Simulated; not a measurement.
## NiAu: course of a relaxation

Theory: DFT PBE, scalar-relativistic, plane waves, PAW. Run with 420 eV cutoff, 18×18×18 k-mesh, Gaussian smearing of 0.10 eV, collinear spin.

What was changed in CuNi: Cu → Au on all its sites, cell and atoms relaxed.

Spin-orbit coupling is left out, which matters for the bands and energies of heavy elements.

Command:

```bash
dft run input.yaml --threads 1 --pin off --max-ram 1331MiB --backend cpu --events-out ev --progress --plain --runs-dir out
```

Input:

```yaml
crystal:
  lattice:
    - [1.407178527, 0.8124349013, 4.2780677766]
    - [-1.407178527, 0.8124349013, 4.2780677766]
    - [0.0, -1.6248698027, 4.2780677766]
  atoms:
    - { symbol: Au, position: [0.0, 0.0, 0.0] }
    - { symbol: Ni, position: [0.5, 0.5, 0.5], spin: -0.58 }
basis:
  ecutwfc: 420
kpoints:
  mp_grid: { grid: [18, 18, 18] }
hamiltonian:
  xc: pbe
scf:
  occupations: { method: gaussian, width: 0.1 }
output:
  forces: true
  stress: true
  eigenvalues: true
  populations: true
magnetization:
  spin_polarized: true
relax:
  adjacent_minimum: "off"
  f_tol: 0.01
  max_steps: 60
  cell: { stress_tol: 0.1 }
```

F is the free energy. Steps run on the plane waves of an earlier cell, but the last one, and at times one on the way, on a freshly chosen basis, so a repeated geometry can differ a little in energy.

Steps:

| step | F − F(1) (eV) | largest force component (eV/Å) | V (Å³/atom) | P (GPa) |
| --- | --- | --- | --- | --- |
| 1 | 0.0000 | 0.000 | 14.673 | 0.13 |
| 2 | -0.0001 | 0.000 | 14.683 | 0.01 |
| 3 | -0.0001 | 0.000 | 14.677 | 0.07 |
| 4 | -0.0001 | 0.000 | 14.677 | 0.07 |

Relaxed structure:

```xyz
2
Lattice="1.4054 0.8114 4.2902 -1.4054 0.8114 4.2902 0.0000 -1.6228 4.2902" Properties=species:S:1:pos:R:3 pbc="T T T"
Au    0.0000    0.0000    0.0000
Ni    0.0000    0.0000    6.4353
```

The structure is trigonal, space group R-3m (No. 166). The conventional cell has a = 2.811 Å, b = 2.811 Å, c = 12.871 Å, α = 90.00°, β = 90.00°, γ = 120.00°. Around Au (site symmetry -3m) lie 6 Ni at 2.69 Å and 6 Au at 2.81 Å. Around Ni (site symmetry -3m) lie 6 Au at 2.69 Å and 6 Ni at 2.81 Å.

The run converged. The run took of the order of 4 core-minutes.